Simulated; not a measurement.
## Is this InGe3O3 stable against decomposition?

The calculation used DFT PBE, scalar-relativistic, plane waves, PAW. All cells share a 420 eV cutoff and Γ-centred k meshes spaced about 0.3 Å⁻¹ or finer (0.25 for metals, 2π included). No spin polarisation.

The zero of energy is the elements' standard structures at the same level (O₂ as a molecule); no fitted shifts are applied.

All energies are static (0 K, no zero-point motion). Weakly bound directions are ill-defined at this level, which has no dispersion term (InGe3O3 Cm). In InGe3O3 Cm an odd number of electrons in the primitive cell allows no gap without spin; a larger cell or a magnetic state could open one.

The competitors are the elements and 7 reference phases of this chemical system (from databases or known types: GeO2, In2Ge2O7, In2O, In2O3, In3Ge, InO, InO2), relaxed at the same level; other known phases may be missing.

The candidate was reached from: Zn3SbN3 type (Cm).

```
CELL_PARAMETERS angstrom
2.93791 -4.01101 0.00000
2.93791 4.01101 0.00000
-2.41259 0.00000 5.56748
ATOMIC_POSITIONS crystal
In 0.97931 0.97931 0.06992
Ge 0.50438 0.50438 0.12952
Ge 0.77425 0.18562 0.58193
Ge 0.18562 0.77425 0.58193
O 0.80590 0.43037 0.36031
O 0.43037 0.80590 0.36031
O 0.06642 0.06642 0.48821
```

Task: Where does it stand against these competitors?

Result: Not stable. Its formation energy is -0.898 eV/atom. The lowest competing mixture at this composition is this:

| phase | space group | source | share of atoms | ΔE_f (eV/atom) |
| --- | --- | --- | --- | --- |
| Ge | - | element | 0.3214 | -0.0032 |
| In2O3 | Ia-3 (No. 206) | Materials Project | 0.0893 | -1.556 |
| In2Ge2O7 | C2/m (No. 12) | COD | 0.5893 | -1.592 |

The lowest database cell of Ge (-0.0032) lies slightly below the reference, hence the non-zero entry.

The mixture lies at -1.078 eV/atom, and the candidate lies 180 meV/atom above it. The candidate matches no cell in the subsets of the Crystallography Open Database and the Materials Project at hand. It is metastable at best. Phonons aren't part of this comparison.
